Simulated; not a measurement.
Input file for the program:

Input:
```yaml
crystal:
  lattice:
    - [9.1470239625, 0.0, 0.0]
    - [0.0, 8.4995861649, 0.0]
    - [0.0, 0.0, 5.6419330025]
  atoms:
    - { symbol: Hf, position: [0.1110309682, 0.75, 0.0] }
    - { symbol: Hf, position: [0.8889690318, 0.25, 0.0] }
    - { symbol: Hf, position: [0.8889690318, 0.25, 0.5] }
    - { symbol: Hf, position: [0.1110309682, 0.75, 0.5] }
    - { symbol: Hf, position: [0.6166290706, 0.4740981786, 0.75] }
    - { symbol: Hf, position: [0.3833709294, 0.5259018214, 0.25] }
    - { symbol: Hf, position: [0.6166290706, 0.0259018214, 0.25] }
    - { symbol: Hf, position: [0.3833709294, 0.9740981786, 0.75] }
    - { symbol: Hf, position: [0.1941220278, 0.36537792, 0.75] }
    - { symbol: Hf, position: [0.8058779722, 0.63462208, 0.25] }
    - { symbol: Hf, position: [0.1941220278, 0.13462208, 0.25] }
    - { symbol: Hf, position: [0.8058779722, 0.86537792, 0.75] }
    - { symbol: Ga, position: [0.5641677495, 0.75, 0.0] }
    - { symbol: Ga, position: [0.4358322505, 0.25, 0.0] }
    - { symbol: Ga, position: [0.4358322505, 0.25, 0.5] }
    - { symbol: Ga, position: [0.5641677495, 0.75, 0.5] }
    - { symbol: Ga, position: [0.0868119151, 0.0492548327, 0.75] }
    - { symbol: Ga, position: [0.9131880849, 0.9507451673, 0.25] }
    - { symbol: Ga, position: [0.0868119151, 0.4507451673, 0.25] }
    - { symbol: Ga, position: [0.9131880849, 0.5492548327, 0.75] }
    - { symbol: Ga, position: [0.6505134333, 0.1346054111, 0.75] }
    - { symbol: Ga, position: [0.3494865667, 0.8653945889, 0.25] }
    - { symbol: Ga, position: [0.6505134333, 0.3653945889, 0.25] }
    - { symbol: Ga, position: [0.3494865667, 0.6346054111, 0.75] }
kpoints:
  mp_grid: { grid: [5, 5, 7] }
  band_path:
    path:
      - [[0.0, 0.0, 0.0], [0.5, 0.0, 0.0], [0.5, 0.5, 0.0], [0.0, 0.5, 0.0], [0.0, 0.0, 0.0], [0.0, 0.0, 0.5], [0.5, 0.0, 0.5], [0.5, 0.5, 0.5], [0.0, 0.5, 0.5], [0.0, 0.0, 0.5]]  # Γ-X-S-Y-Γ-Z-U-R-T-Z
      - [[0.5, 0.0, 0.0], [0.5, 0.0, 0.5]]  # X-U
      - [[0.0, 0.5, 0.0], [0.0, 0.5, 0.5]]  # Y-T
      - [[0.5, 0.5, 0.0], [0.5, 0.5, 0.5]]  # S-R
    npoints: 5
hamiltonian:
  xc: r2scan
  pseudopotentials: { kind: paw }
scf:
  n_extra_bands: 40
  convergence: { dr2_threshold: 0.0000000001 }
  occupations: { method: gaussian, width: 0.1 }
checkpoint: { write: metal.run }
output:
  forces: true
  stress: true
  eigenvalues: true
  cutoff_correction: 700 eV
  dos:
    e_range: [-15.0, 12.0]
    de: 0.05
    nscf_kmesh: { grid: [7, 8, 11] }
    projected: { site_lists: { cell: [Ga, Hf] } }
```

Output (shortened):

```
Pseudopotential: Hf, paw, valence charge 26
Pseudopotential: Ga, paw, valence charge 13
Functional definition: r2SCAN
Crystal: 24 atoms, lattice volume = 438.637 Å³
Basis set: ecut = 500 eV, 11167 PW (Γ), exchange–correlation on 288×256×180 points (64 copies of the dense FFT grid, shifted against one another)
Bands: 274, of which v1, the nominal top of the filled ones, is band 234 counted from 1 (233 counted from 0)
Symmetry: 8 space group operations
Space group: Pbcm (ITA 57), of the structure as read, at distance tolerance 7.6e-5 Å
k-points: 36 of 175
SCF iter   1: F=—  HF=-234293.711232 eV  |F-HF|=—  |Δ(HF+E_count)|=         —  Δρ=9.66e-3  dr2=3.52e-1  dr2_τ=3.43e-1  ethr=1.77e-3  ⟨swp⟩=5.0  Hψ=29474  notcnv=0  defer=495
preconditioner: auto → Kerker (q_TF=auto, 2.758 Å⁻¹)
SCF iter   2: F=—  HF=-234293.804870 eV  |F-HF|=—  |Δ(HF+E_count)|=   9.36e-2  Δρ=3.78e-3  dr2=1.09e-1  dr2_τ=9.79e-3  ethr=7.53e-5  ⟨swp⟩=2.0  Hψ=20140  notcnv=0  defer=1100
SCF iter   3: F=—  HF=-234293.797577 eV  |F-HF|=—  |Δ(HF+E_count)|=   7.29e-3  Δρ=3.06e-3  dr2=6.62e-2  dr2_τ=1.52e-3  ethr=2.32e-5  ⟨swp⟩=2.0  Hψ=11873  notcnv=0  defer=1100
SCF iter   4: F=—  HF=-234293.798494 eV  |F-HF|=—  |Δ(HF+E_count)|=   9.17e-4  Δρ=9.93e-4  dr2=8.25e-3  dr2_τ=1.81e-4  ethr=1.41e-5  ⟨swp⟩=2.0  Hψ=14033  notcnv=0  defer=1100
SCF iter   5: F=—  HF=-234293.795235 eV  |F-HF|=—  |Δ(HF+E_count)|=   3.26e-3  Δρ=4.44e-4  dr2=1.40e-3  dr2_τ=1.78e-5  ethr=1.76e-6  ⟨swp⟩=2.0  Hψ=15809  notcnv=0  defer=1100
SCF iter   6: F=—  HF=-234293.795295 eV  |F-HF|=—  |Δ(HF+E_count)|=   5.99e-5  Δρ=1.41e-4  dr2=2.47e-4  dr2_τ=1.67e-5  ethr=2.99e-7  ⟨swp⟩=2.0  Hψ=17211  notcnv=0  defer=1100
SCF iter   7: F=—  HF=-234293.795299 eV  |F-HF|=—  |Δ(HF+E_count)|=   4.10e-6  Δρ=6.85e-5  dr2=6.12e-5  dr2_τ=4.99e-6  ethr=5.28e-8  ⟨swp⟩=2.0  Hψ=17077  notcnv=0  defer=1100
SCF iter   8: F=—  HF=-234293.795273 eV  |F-HF|=—  |Δ(HF+E_count)|=   2.62e-5  Δρ=3.97e-5  dr2=1.52e-5  dr2_τ=2.89e-7  ethr=1.31e-8  ⟨swp⟩=2.0  Hψ=16923  notcnv=0  defer=1100
SCF iter  16: F=-234293.795509 eV  HF=-234293.795509 eV  |F-HF|=1.16e-10  |Δ(HF+E_count)|=  2.91e-11  Δρ=6.27e-8  dr2=3.20e-11  dr2_τ=1.94e-12  ethr=1.00e-12  ⟨swp⟩=9.0  Hψ=44454  notcnv=0
SCF 1 converged in 16 iterations: F = -234293.795509 eV  dr2 = 3.20e-11
NSCF: frozen V_eff on 64 k-points
NSCF: frozen V_eff on 120 k-points
SCF converged after 16 iterations
Free energy (F): -234293.795509 eV
Harris-Foulkes:  -234293.795509 eV  (|F-HF|=1.16e-10)
Internal energy: -234293.748279 eV  (E = F + TS)
E sigma→0 (E₀):  -234293.771894 eV
Entropy (-TS):   -0.047230 eV (-1.968 meV/atom)
Estimated correction to a cutoff of 700 eV: -0.023295 eV
Fermi energy:    17.111416 eV
--- Per-component energies (eV) ---
  E_band       = 93.935155
  E_kinetic    = 6477.241140
  E_local      = -81615.585643  (includes V_loc(G=0)·N_el)
  E_nonlocal   = -9905.474944
  E_hartree    = 38561.292413
  E_xc         = -4163.480217
  E_vxc        = -4258.349403  (∫ρ·V_xc dr)
  E_paw        = -107415.303993  (= ΣΔE_a)
  E_vpaw       = 12059.368870  (= ΣTr[D̂ρ^β])
  E_aug_tail   = -0.000497  (compensation charges beyond the density's cutoff)
  E_vtau       = 214.150882  (kinetic-family band-sum trace: ∫τ·v_τ [+ j·A + Jᵃ·Aᵃ] dr)
  E_ewald      = -76228.457962
  E_core_change = -3.978576  (= ΣΔE_core)
  E_smearing   = -0.047230  (= −TS)
  E_closure    = 0.000000  (closes the sum)
  Σ components = -234293.795509   (vs F -234293.795509, Δ=0.00e0)
  [band-id]    e_kinetic+e_local+e_nonlocal+2·e_hartree+e_vxc+e_vpaw+e_augmentation_tail+e_vtau = 93.935232   (vs E_band 93.935155, Δ=7.72e-5)
--- Forces (eV/Å), atoms counted from 1 ---
  atom   1  Hf     0.00128387     0.00000000     0.00000000
  atom   2  Hf    -0.00128387     0.00000000     0.00000000
  atom   3  Hf    -0.00128387     0.00000000     0.00000000
  atom   4  Hf     0.00128387     0.00000000     0.00000000
  atom   5  Hf     0.00016067    -0.00021591     0.00000000
  atom   6  Hf    -0.00016067     0.00021591     0.00000000
  atom   7  Hf     0.00016067     0.00021591     0.00000000
  atom   8  Hf    -0.00016067    -0.00021591     0.00000000
  atom   9  Hf     0.00055369    -0.00012797     0.00000000
  atom  10  Hf    -0.00055369     0.00012797     0.00000000
  atom  11  Hf     0.00055369     0.00012797     0.00000000
  atom  12  Hf    -0.00055369    -0.00012797     0.00000000
  atom  13  Ga    -0.00052974     0.00000000     0.00000000
  atom  14  Ga     0.00052974     0.00000000     0.00000000
  atom  15  Ga     0.00052974     0.00000000     0.00000000
  atom  16  Ga    -0.00052974     0.00000000     0.00000000
  atom  17  Ga     0.00069884    -0.00029210     0.00000000
  atom  18  Ga    -0.00069884     0.00029210     0.00000000
  atom  19  Ga     0.00069884     0.00029210     0.00000000
  atom  20  Ga    -0.00069884    -0.00029210     0.00000000
  atom  21  Ga    -0.00027824     0.00039264     0.00000000
  atom  22  Ga     0.00027824    -0.00039264     0.00000000
  atom  23  Ga    -0.00027824    -0.00039264     0.00000000
  atom  24  Ga     0.00027824     0.00039264     0.00000000
  max |Σ_I F_I| component: 3.52e-18 eV/Å
--- Stress (GPa, compression-positive) ---
        0.007836       0.000000       0.000000
        0.000000       0.003603       0.000000
        0.000000       0.000000       0.007360
  P = ⅓ Tr σ = 0.0063 GPa (0.063 kbar)
--- Band table (eV; the first three rows and the last of 36) ---
  k-point 0: bands = ["-46.6953", "-46.6948", "-46.6878", "-46.6873", "-46.6828", "-46.6827", "-46.6788", "-46.6787", "-46.2887", "-46.2887", "-46.1958", "-46.1958", "-14.9263", "-14.9248", "-14.8213", "-14.7844", "-14.7727", "-14.7636", "-14.7606", …
  k-point 1: bands = ["-46.6948", "-46.6944", "-46.6880", "-46.6876", "-46.6827", "-46.6827", "-46.6791", "-46.6789", "-46.2842", "-46.2841", "-46.2004", "-46.2004", "-14.8783", "-14.8753", "-14.8183", "-14.7832", "-14.7766", "-14.7741", "-14.7610", …
  k-point 2: bands = ["-46.6936", "-46.6932", "-46.6887", "-46.6885", "-46.6824", "-46.6823", "-46.6798", "-46.6797", "-46.2714", "-46.2713", "-46.2134", "-46.2134", "-14.8110", "-14.7950", "-14.7869", "-14.7818", "-14.7806", "-14.7791", "-14.7660", …
  k-point 35: bands = ["-46.6917", "-46.6917", "-46.6900", "-46.6900", "-46.6817", "-46.6816", "-46.6807", "-46.6807", "-46.2528", "-46.2528", "-46.2321", "-46.2321", "-14.7955", "-14.7923", "-14.7907", "-14.7885", "-14.7685", "-14.7641", "-14.7603", …
```

Cost: around 30 core-minutes (rough) on shared cores.

The workflow started from a Materials Project entry (that database holds measured and hypothetical structures alike); the Crystallography Open Database files this formula in space group No. 57, but the cells were not matched. Its standing as an ambient phase is unchecked. Symmetry was held in the r²SCAN relaxation; whether a distortion lowers the energy is not shown. No spin polarisation was allowed. Spin–orbit coupling is left out wherever it is not named.

Potentials: the later of the program's two PAW sets.

The program is a plane-wave DFT code.
